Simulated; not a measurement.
**A decomposition energy, worked out: Zr4H**

All numbers below come from an electronic-structure code, DFT PBE, scalar-relativistic, plane waves, PAW. All cells share a 420 eV cutoff and Γ-centred k meshes spaced at most about 0.3 Å⁻¹ (about 0.25 or finer for metals, 2π included). No spin polarisation.

The zero of energy is the elements' standard structures at the same level (H₂ as a molecule); no fitted shifts are applied.

These are static total energies at zero pressure. With hydrogen, zero-point motion can shift formation energies by some tens of meV/atom.

A trial structure of Zr4H (reached from: SiF4 type (I-43m); relaxed: space group I-43m (No. 217), a = 5.909 Å) has a formation energy of 0.310 eV/atom. At its composition the lowest mixture among the elements and 3 reference phases computed alike (others may be missing) consists of these:

```tsv
phase	source	ΔE_f (eV/atom)
Zr (solid)	element	-0.001
ZrH (P4_2/mmc)	COD	-0.433
```

The lowest database cell of Zr (-0.001) lies slightly below the reference, hence the non-zero entry.

Task: Write the balanced decomposition and find its energy per atom, per formula unit and per mole of formula units.

Result: Balancing Zr and H gives Zr4H → 3 Zr + ZrH. The left side holds 5 atoms, and the products take 3/5 (Zr) and 2/5 (ZrH) of them. The mixture therefore lies at 3/5 × (-0.001) + 2/5 × (-0.433) = -0.174 eV/atom. The reaction energy is -0.174 − (0.310) = -0.484 eV/atom. Times 5 atoms that is -2.420 eV per Zr4H, and times 96.485 it is -233 kJ per mole of Zr4H. Decomposition is downhill, so the trial structure is unstable against this mixture.
